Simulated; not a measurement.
# Ca started on a Ti site next to Ca started on a Ti site in cubic perovskite SrTiO3, 40 atoms, charge 0

All numbers come from an electronic-structure code (PAW, plane waves, no spin–orbit coupling) at the single k point (¼, ¼, ¼) without its symmetry partners. The atoms were relaxed with PBEsol in a fixed cell; other functionals are single points on those atoms unless said otherwise. The valence top and gap of the host come from its small cell on a dense mesh, with the band extrema sought between the mesh points, lined up by the mean potential, PBEsol gap 1.85 eV, r²SCAN gap 2.29 eV.

Cell: a = 7.783 Å, b = 7.783 Å, c = 7.783 Å, α = 90.00°, β = 90.00°, γ = 90.00°.

Nearest atoms after relaxation, from the placed atom (for vacancies from the middle of the vacant sites): O at 2.10 Å, O at 2.12 Å, O at 2.16 Å, O at 2.20 Å, O at 2.33 Å, O at 2.35 Å, Sr at 3.45 Å, Sr at 3.46 Å.

Chemical potentials μ are those of reference phases of the elements at zero temperature by the same functional (the usual solids, diamond for C, grey Sn, and the molecules H2, N2, O2, F2, Cl2, Br2 and S8).

```csv
functional,E(defect) − E(host) − Σ nμ + q·E_VBM (eV),monopole (eV),alignment (eV),formation energy at E_F = VBM (eV),moment (μB),"wall time, shared host"
PBEsol,13.72,0.00,0.00,13.72,2.0,30 s on NVIDIA GB200 (relaxation)
r²SCAN,15.23,0.00,0.00,15.23,2.0,5.7 s on NVIDIA GB200
```

r²SCAN one-electron levels near the gap (the ten most localised at most), from the host's valence top:

```tsv
level (eV)	spin	filling	atoms sharing it	element of the atom with most weight
0.00	up	1.00	7.8	O
0.05	up	1.00	7.0	O
0.09	down	1.00	8.2	O
0.11	down	1.00	6.0	O
0.11	up	1.00	7.3	O
0.41	up	1.00	5.4	O
0.49	down	1.00	6.0	O
0.58	down	1.00	6.9	O
1.08	down	0.00	5.3	O
1.52	down	0.00	3.3	O
```

PBEsol tends to spread a hole over several anions where a hybrid would trap it on one, and single points on PBEsol atoms lack that distortion.

All elements are taken at their own reference at once; growth conditions shift these energies, within the limits that competing phases set.

The ideal cubic host may itself distort, and that gain is in these energies.

One k point and a cell of this size can leave errors of several tenths of an eV in such numbers.
